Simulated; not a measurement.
GaP:
```
GaP
1.0
    0.00000     2.72569     2.72569
    2.72569     0.00000     2.72569
    2.72569     2.72569     0.00000
P Ga
1 1
Cartesian
  4.08853   4.08853   4.08853
  0.00000   0.00000   0.00000
```

Relaxed with r²SCAN.

Give charges and volumes of the independent atoms from Bader basins, r²SCAN (plane waves, PAW).



```json
[
 {"atom": "P1", "Bader charge (e)": "-0.91", "Bader volume (Å³)": "25.7"},
 {"atom": "Ga2", "Bader charge (e)": "+0.91", "Bader volume (Å³)": "14.8"}
]
```

Space group F-43m (zinc blende). The cell was relaxed with r²SCAN under the symmetry of its start; phonons on a q-mesh show no instability. Scalar-relativistic: spin–orbit coupling is off unless named, which matters more the heavier the elements.

Potentials: the later of the program's two PAW sets.
